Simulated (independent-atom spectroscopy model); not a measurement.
# Microprobe k-ratios of RbTiCl₃

Material: RbTiCl₃, density 3.081 g/cm³ (from a DFT-relaxed cell). Simulated microprobe data: single-scattering Monte Carlo (8000 tracks, Dirac elastic cross sections, Joy-Luo stopping), k-ratios against notional pure-element standards, absorption on the way out, no fluorescence or Coster-Kronig feeding. H to Be give no line.

Beam 20 keV at normal incidence, take-off angle 40°.

```csv
line,mass share (%),k-ratio,k / mass fraction,escaping fraction,mean depth (nm)
Rb Lα,35.7,0.324,0.91,0.67,950
Ti Kα,20.0,0.179,0.90,0.85,840
Cl Kα,44.4,0.360,0.81,0.69,920
```

Run: 1.1 s of CPU time on 1 thread of Intel(R) Xeon(R) Processor @ 2.60GHz (shared host), peak memory 0.87 GiB. The time includes the standards where they had not yet been cached.
